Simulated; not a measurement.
**Ra₃Ir (antiAuCu3 structure)**

Method: PBEsol, scalar-relativistic; no spin polarisation; PAW, 600 eV, Γ-centred 6×6×6 mesh, 0.05 eV Gaussian smearing. The datasets are the program's generated set soft_2.

```
Ra Ir
1.0
     5.51993    0.00000    0.00000
     0.00000    5.51993    0.00000
     0.00000    0.00000    5.51993
Ra Ir
3 1
Direct
  0.00000 0.50000 0.50000
  0.50000 0.50000 0.00000
  0.50000 0.00000 0.50000
  0.00000 0.00000 0.00000
```

The start was a prototype's sites filled with these elements, not a measured cell.

At this volume the pressure is -2.8 GPa, so the search was stopped short, and this level's equilibrium lies at a smaller volume.

The cell has space group Pm-3m (read at 0.01 Å). In it the stress is -2.85, -2.85, -2.85, 0.00, 0.00, 0.00 GPa and the largest force component 0.000 eV/Å. Each change below starts from this cell, without further relaxation. Stress is in GPa, positive in compression, in the order xx, yy, zz, yz, xz, xy; energies are counted from the cell above and are free energies with the smearing's entropy, which match forces and stress in a metal.

Q: One atom was moved along a Cartesian axis, and these forces appeared. Which atom, and about how far?
| atom | Fx (eV/Å) | Fy | Fz |
| --- | --- | --- | --- |
| Ra1 | 0.000 | 0.000 | 0.220 |
| Ra2 | 0.000 | 0.000 | -0.530 |
| Ra3 | 0.000 | 0.000 | 0.220 |
| Ir4 | 0.000 | 0.000 | 0.091 |

A: Atom 2 (Ra) is moved by 0.12 Å along z; the energy changes by 31.8 meV per cell.

Q: What stress follows from an engineering strain of 1 % in xz, atoms carried along?

A: -2.85, -2.85, -2.85, 0.00, -0.09, 0.00 GPa; the energy changes by 0.4 meV per cell.
The change of the stress over the strain gives a clamped-atom stiffness of about 9.3 GPa for this component.

Scalar-relativistic only: spin–orbit splittings of the heavy atoms' levels are missing.

Timing: 3 timed runs behind this (PBEsol single point; inputs of 4 atoms) needed 29 to 36 s of wall time each, on 4 threads (processor not recorded). The program was a development build.
